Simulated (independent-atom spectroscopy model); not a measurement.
Calculated for a thin film: kinematic factor at the mean atomic weight, Rutherford cross section in the laboratory frame with L'Ecuyer screening, area = atoms × cross section. Energy loss, isotope splitting and nuclear resonances are left out, resolution is ideal, and atoms about as light as the ion give no peak. Conditions: 1.5 MeV ⁴He ions, scattering angle 170°.

Task: Which composition gives this spectrum?

```
energy (keV)  relative intensity
        1285                46.7
        1306                55.4
        1360               100.0
```

In this model the signal per atom, relative to the largest, is 0.467 for the peak at 1285, 0.554 for the peak at 1306, 1.00 for the peak at 1360.

A. Dy₂In₂Rh
B. Dy₄InRh
C. DyInRh
D. DyIn₅Rh

Result: C. Assignments: 1285 Rh, 1306 In, 1360 Dy. Intensity over signal per atom gives Rh 46.7/0.467 ≈ 100, In 55.4/0.554 ≈ 100, Dy 100.0/1.00 ≈ 100, in the ratio 1 : 1 : 1.
